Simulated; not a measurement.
**antiAuCu3-structured Pa3Ge**

Method: LDA, scalar-relativistic; collinear spin; PAW, 420 eV, 8×8×8 k-mesh, Gaussian smearing of 0.05 eV. The datasets are the program's generated set soft_2.

```
Pa Ge
1.0
     4.39300    0.00000    0.00000
     0.00000    4.39300    0.00000
     0.00000    0.00000    4.39300
Pa Ge
3 1
Direct
  0.00000 0.50000 0.50000
  0.50000 0.50000 0.00000
  0.50000 0.00000 0.50000
  0.00000 0.00000 0.00000
```

This is a trial structure made by placing the elements on a prototype's sites, so it needn't be the stable form.

Magnetic state: non-magnetic, site spin moments none.

At this volume the pressure is -0.25 GPa; it isn't quite the equilibrium of this level of theory.

The cell has space group Pm-3m (read at 0.01 Å). In it the stress is -0.25, -0.25, -0.25, 0.00, 0.00, 0.00 GPa and the largest force component 0.000 eV/Å. Each change below starts from this cell, without further relaxation. Stress is in GPa, positive in compression, in the order xx, yy, zz, yz, xz, xy; energies are counted from the cell above and are free energies with the smearing's entropy, which match forces and stress in a metal.

What happens when atom 4 (Ge) is moved by 0.02 Å along z?

The energy changes by 1.5 meV per cell, and the force on it along the shift is -0.149 eV/Å (−F/u = 7.43 eV/Å²). Stress: -0.24, -0.24, -0.24, 0.00, 0.00, 0.00.
```tsv
atom	Fx (eV/Å)	Fy	Fz
Pa1	0.000	0.000	0.063
Pa2	0.000	0.000	0.022
Pa3	0.000	0.000	0.063
Ge4	0.000	0.000	-0.149
```
In a harmonic crystal the energy would rise by −½F·u = ½ × 7.43 × 0.02² eV = 1.5 meV, which matches.

Scalar-relativistic only: spin–orbit splittings of the heavy atoms' levels are missing. The starting moments died out; a magnetic state reached from other starts isn't excluded.

Timing: of two timed runs behind this (inputs of 4 atoms), the shorter needed 25 s of wall time and the longer 30 s, on 4 threads (processor not recorded). For example: LDA single point, 30 s. The program was a development build.
